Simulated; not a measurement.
What moves the field gradients of Li3ZnPCO7?

Cell of run 1: a computed structure from the Materials Project (it need not be an observed phase), taken as it stands.

Space group P2_1/m (No. 11); a = 4.9309, b = 6.4515, c = 8.4741 Å, β = 92.35°.

| site | Wyckoff | site symmetry | x | y | z |
| --- | --- | --- | --- | --- | --- |
| Li1 | 2e | m | 0.7442 | 0.7500 | 0.9134 |
| Li2 | 4f | 1 | 0.2313 | 0.9827 | 0.7364 |
| Zn | 2e | m | 0.7748 | 0.2500 | 0.6465 |
| P | 2e | m | 0.7126 | 0.7500 | 0.5897 |
| C | 2e | m | 0.7291 | 0.2500 | 0.9577 |
| O13 | 2e | m | 0.9790 | 0.2500 | 0.9177 |
| O14 | 2e | m | 0.3337 | 0.7500 | 0.8943 |
| O15 | 2e | m | 0.5336 | 0.2500 | 0.8496 |
| O16 | 4f | 1 | 0.8163 | 0.9378 | 0.6895 |
| O18 | 2e | m | 0.3946 | 0.7500 | 0.5773 |
| O19 | 2e | m | 0.1864 | 0.2500 | 0.5816 |

One atom of each set is listed.

All runs are DFT with the program (plane waves and PAW, scalar-relativistic unless spin–orbit coupling is named, Γ-centred meshes, Fermi–Dirac smearing where given) in this cell.

Run 1: PBE, atoms as given; 420 eV, 4×3×3 k-points, smearing 0.02 eV.
Run 2: r2SCAN, atoms as given; 500 eV, 4×3×3 k-points, smearing 0.02 eV.
Run 3: PBE, gradients read without the response of the cores, atoms as given; 420 eV, 4×3×3 k-points, smearing 0.02 eV.

| run | C V_zz (η) | O13 V_zz (η) | O14 V_zz (η) | O15 V_zz (η) |
| --- | --- | --- | --- | --- |
| 1 | 2.55 (0.09) | 11.27 (0.88) | 12.04 (0.85) | 11.17 (0.60) |
| 2 | ? | ? | ? | ? |
| 3 | 2.57 (0.09) | 11.62 (0.87) | 12.40 (0.84) | 11.51 (0.59) |

V_zz in 10²¹ V/m²; 4 of the 11 sets of like atoms are followed.

Question: Estimate the row of run 2.

Answer: C: 3.06 (0.08); O13: 11.77 (0.88); O14: 12.45 (0.85); O15: 11.70 (0.62). It lies nearest to run 3, from whose tensors on these sites it differs by 0.49 at most (largest principal value of the difference, on C). Taken one at a time, the functional (r2SCAN with its higher cutoff) moves the tensors on these sites by up to 0.57 (largest principal value of the change, on O15), the response of the cores by 0.36 (O14).

In runs 1, 2, 3 the atoms aren't at the calculated equilibrium (largest force 0.34, 0.81, 0.34 eV/Å). The cell isn't the equilibrium one in run 2 (calculated pressure -5 GPa), and the entry's cell may itself be off.

Time and hardware: 3 timed runs behind this (inputs of 26 atoms) took 22 to 40 s of wall time each, on one thread of Intel Xeon 6975P-C (Granite Rapids). Launch command: `dft run input.yaml --threads 1 --pin off --max-ram 2560MiB --backend cpu --events-out ev --progress --plain --runs-dir out`. The hosts were shared, and the program was a development build.
